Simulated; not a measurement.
A run. Input:

Input:
```yaml
crystal:
  lattice:
    - [2.082743742, 1.2024726601, 10.0453152218]
    - [-2.082743742, 1.2024726601, 10.0453152218]
    - [0.0, -2.4049453202, 10.0453152218]
  atoms:
    - { symbol: Bi, position: [0.3977805962, 0.3977805962, 0.3977805962] }
    - { symbol: Bi, position: [0.6022194038, 0.6022194038, 0.6022194038] }
    - { symbol: Se, position: [0.0, 0.0, 0.0] }
    - { symbol: Se, position: [0.217538984, 0.217538984, 0.217538984] }
    - { symbol: Se, position: [0.782461016, 0.782461016, 0.782461016] }
kpoints:
  mp_grid: { grid: [8, 8, 8] }
hamiltonian:
  xc: r2scan
  pseudopotentials: { kind: paw }
scf:
  occupations: { method: gaussian, width: 0.01 }
relax:
  f_tol: 0.01
  max_steps: 60
  cell: { stress_tol: 0.008 }
output: { eigenvalues: true }
```

Output (shortened):

```
basis.fft_grid_basis auto: the FFT boxes are laid along the combinations [[1, 0, -1], [0, 1, -1], [0, 0, 1]] of the cell's own vectors, 4.165, 4.165 and 10.329 …
Pseudopotential: Bi, paw, valence charge 15
Pseudopotential: Se, paw, valence charge 16
Functional definition: r2SCAN
Crystal: 5 atoms, lattice volume = 150.947 Å³
Basis set: ecut = 500 eV, 3871 PW (Γ), FFT grids on a1−a3, a2−a3, a3, exchange–correlation on 128×128×320 points (64 copies of the dense FFT grid, shifted against one another)
Bands: 47, of which v1, the nominal top of the filled ones, is band 39 counted from 1 (38 counted from 0)
Symmetry: 12 space group operations
Space group: R-3m (ITA 166), of the structure as read, at distance tolerance 5.3e-5 Å
k-points: 65 of 512
SCF 1 converged in 7 iterations: F = -41258.645504 eV  dr2 = 9.20e-8
relax step   1: F+E_penalty+E_count = -41258.64550376 eV  Δ(F+E_penalty+E_count) = +0.000e0 eV  max|allowed force component| = 6.583e-3 eV/Å  Δτ_max = 0.0000 Å  P = -0.015 GPa  Ω = 150.947 Å³  (7 SCF iters, dr2 threshold 1.00e-7 eV, accepted)
Crystal: 5 atoms, lattice volume = 151.052 Å³
SCF 2 converged in 7 iterations: F = -41258.645501 eV  dr2 = 6.12e-10
relax step   2: F+E_penalty+E_count = -41258.64550115 eV  Δ(F+E_penalty+E_count) = +2.613e-6 eV  max|allowed force component| = 1.002e-2 eV/Å  Δτ_max = 0.0053 Å  P = +0.029 GPa  Ω = 151.052 Å³  energy of the carried Pulay correction = -9.285e-6 eV  (7 SCF …
Crystal: 5 atoms, lattice volume = 151.045 Å³
SCF 3 converged in 5 iterations: F = -41258.645521 eV  dr2 = 5.69e-9
relax step   3: F+E_penalty+E_count = -41258.64552050 eV  Δ(F+E_penalty+E_count) = -1.935e-5 eV  max|allowed force component| = 1.676e-3 eV/Å  Δτ_max = 0.0015 Å  P = +0.008 GPa  Ω = 151.045 Å³  energy of the carried Pulay correction = -8.590e-6 eV  (5 SCF …
Crystal: 5 atoms, lattice volume = 151.124 Å³
Basis set: ecut = 500 eV, 3883 PW (Γ), FFT grids on a1−a3, a2−a3, a3, exchange–correlation on 128×128×320 points (64 copies of the dense FFT grid, shifted against one another)
SCF 4 converged in 7 iterations: F = -41258.645516 eV  dr2 = 8.88e-11
relax step   4: F+E_penalty+E_count = -41258.64551580 eV  Δ(F+E_penalty+E_count) = +4.700e-6 eV  max|allowed force component| = 7.292e-4 eV/Å  Δτ_max = 0.0012 Å  P = -0.005 GPa  Ω = 151.124 Å³  energy of the carried Pulay correction = -1.562e-5 eV  (7 SCF …
Crystal: 5 atoms, lattice volume = 151.117 Å³
SCF 5 converged in 6 iterations: F = -41258.645518 eV  dr2 = 5.94e-11
relax step   5: F+E_penalty+E_count = -41258.64551773 eV  Δ(F+E_penalty+E_count) = -1.927e-6 eV  max|allowed force component| = 2.557e-4 eV/Å  Δτ_max = 0.0000 Å  P = -0.002 GPa  Ω = 151.117 Å³  energy of the carried Pulay correction = -1.495e-5 eV  (6 SCF …
Crystal: 5 atoms, lattice volume = 151.117 Å³
SCF 6 converged in 7 iterations: F = -41258.645531 eV  dr2 = 5.68e-13
relax step   6: F+E_penalty+E_count = -41258.64553148 eV  Δ(F+E_penalty+E_count) = -1.375e-5 eV  max|allowed force component| = 2.574e-4 eV/Å  Δτ_max = 0.0000 Å  P = -0.002 GPa  Ω = 151.117 Å³  stress off target by 1.98e-3 GPa  SCF on the basis re-selected at …
SCF converged after 7 iterations
Stability not checked: this state was not tested for a lower state beside it, because too few of the mixer's solves of this state at the end of the SCF gave a …
Free energy (F): -41258.645531 eV
Harris-Foulkes:  -41258.645531 eV  (|F-HF|=7.28e-12)
Internal energy: -41258.645531 eV  (E = F + TS)
E sigma→0 (E₀):  -41258.645531 eV
Fermi energy:    8.087787 eV
--- Per-component energies (eV) ---
  E_band       = -1468.089235
  E_kinetic    = 954.450359
  E_local      = -10989.849007  (includes V_loc(G=0)·N_el)
  E_nonlocal   = -659.181315
  E_hartree    = 4895.176366
  E_xc         = -577.421021
  E_vxc        = -630.858245  (∫ρ·V_xc dr)
  E_paw        = -27151.295025  (= ΣΔE_a)
  E_vpaw       = 29.868741  (= ΣTr[D̂ρ^β])
  E_aug_tail   = -0.001145  (compensation charges beyond the density's cutoff)
  E_vtau       = 37.128657  (kinetic-family band-sum trace: ∫τ·v_τ [+ j·A + Jᵃ·Aᵃ] dr)
  E_ewald      = -7726.981528
  E_core_change = -3.543216  (= ΣΔE_core)
  E_smearing   =  0.000000  (= −TS)
  E_closure    =  0.000000  (closes the sum)
  Σ components = -41258.645531   (vs F -41258.645531, Δ=0.00e0)
--- Forces (eV/Å), atoms counted from 1 ---
  atom   1  Bi     0.00000000     0.00000000     0.00000918
  atom   2  Bi     0.00000000     0.00000000    -0.00000918
  atom   3  Se     0.00000000     0.00000000     0.00000000
  atom   4  Se     0.00000000     0.00000000     0.00025736
  atom   5  Se     0.00000000     0.00000000    -0.00025736
  max |Σ_I F_I| component: 0.0 eV/Å
--- Stress (GPa, compression-positive) ---
       -0.001980       0.000000       0.000000
        0.000000      -0.001980       0.000000
        0.000000       0.000000      -0.000747
  P = ⅓ Tr σ = -0.0016 GPa (-0.016 kbar)
--- Band table (eV; the first three rows and the last of 65) ---
  k-point 0: bands = ["-40.1556", "-40.1556", "-40.1556", "-40.1556", "-40.1414", "-40.1414", "-40.1412", "-40.1412", "-40.1346", "-40.1345", "-40.0321", "-40.0247", "-40.0247", "-39.9938", "-39.9938", "-16.0006", "-16.0006", "-15.9987", "-15.9987", …
  k-point 1: bands = ["-40.1556", "-40.1556", "-40.1556", "-40.1556", "-40.1414", "-40.1414", "-40.1412", "-40.1412", "-40.1346", "-40.1345", "-40.0321", "-40.0247", "-40.0247", "-39.9938", "-39.9938", "-16.0030", "-16.0007", "-15.9971", "-15.9952", …
  k-point 2: bands = ["-40.1556", "-40.1556", "-40.1555", "-40.1555", "-40.1414", "-40.1414", "-40.1413", "-40.1412", "-40.1345", "-40.1345", "-40.0321", "-40.0248", "-40.0247", "-39.9938", "-39.9937", "-16.0099", "-16.0065", "-15.9898", "-15.9881", …
  k-point 64: bands = ["-40.1556", "-40.1556", "-40.1556", "-40.1556", "-40.1414", "-40.1414", "-40.1412", "-40.1412", "-40.1346", "-40.1345", "-40.0321", "-40.0247", "-40.0247", "-39.9938", "-39.9938", "-16.0006", "-16.0006", "-15.9987", "-15.9987", …
--- Relaxed structure (5 steps of the walk, 5 accepted, 1 SCFs on fresh bases) ---
  F+E_penalty+E_count = -41258.64553148 eV   max|allowed force component| = 2.574e-4 eV/Å   (the final SCF, on the basis selected at the relaxed cell)
  cell:  # Å, volume = 151.1172 Å³
    - [2.082254030618152, 1.2021899250985735, 10.061338950457548]
    - [-2.082254030618152, 1.2021899250985735, 10.061338950457548]
    - [0.0, -2.404379850197147, 10.061338950457548]
  atoms:
    - { symbol: Bi, position: [0.3977033416922835, 0.3977033416922835, 0.3977033416922835] }
    - { symbol: Bi, position: [0.6022966583077168, 0.6022966583077168, 0.6022966583077168] }
    - { symbol: Se, position: [0.0, 0.0, 0.0] }
    - { symbol: Se, position: [0.2177063497837271, 0.2177063497837271, 0.2177063497837271] }
    - { symbol: Se, position: [0.7822936502162731, 0.7822936502162731, 0.7822936502162731] }
```

Cost: about 2.8 core-minutes (a rough figure) on shared cores.

The cell was relaxed with r²SCAN under the symmetry of its start. A crystal of weakly bound layers computed without a dispersion correction: the cell and the soft elastic constants depend strongly on that. Scalar-relativistic: spin–orbit coupling is off unless named, which matters more the heavier the elements.

Potentials: the later of the program's two PAW sets.

The program is a plane-wave DFT code.
